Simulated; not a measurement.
Q: SnSe (rock salt, space group No. 225) is relaxed with the unnamed program at the PBE level (PAW). What lattice parameters of the conventional cell result?

A: a = 6.057 Å.

Q: Is it a metal or does it have a gap at this level?

A: No gap at this level.

Space group Fm-3m (rock salt). The cell is a constructed one: a structure type filled with these elements; the Crystallography Open Database files this formula in space group No. 225, but the cells were not matched. It is not the phase usual at ambient conditions (space group No. 62). Symmetry was held in the PBE relaxation; whether a distortion lowers the energy is not shown. Spin–orbit coupling is left out wherever it is not named.

Potentials: the later of the program's two PAW sets.
